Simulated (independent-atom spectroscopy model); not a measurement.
## Dy₂NiB₁₀: neutron scattering length density

Material: Dy₂NiB₁₀, density 6.467 g/cm³ (from a DFT-relaxed cell). Calculated from tabulated bound coherent scattering lengths (real part) and cross sections, with absorption scaled as 1/v; nuclear scattering only. The compound holds a resonant absorber, so the scattering length and the 1/v rule are uncertain.

Wavelength 2.36 Å.

```
Scattering length density                                : 7.69 × 10⁻⁶ Å⁻²
Absorption coefficient                                   : 100 cm⁻¹
Incoherent coefficient                                   : 1.04 cm⁻¹
N × coherent cross section (no crystal structure)        : 0.954 cm⁻¹
1/e length, absorption and incoherent                    : 0.0986 mm
X-ray scattering length density at Cu Kα (rₑNΣf₁, Henke) : 41.9 × 10⁻⁶ Å⁻²
```
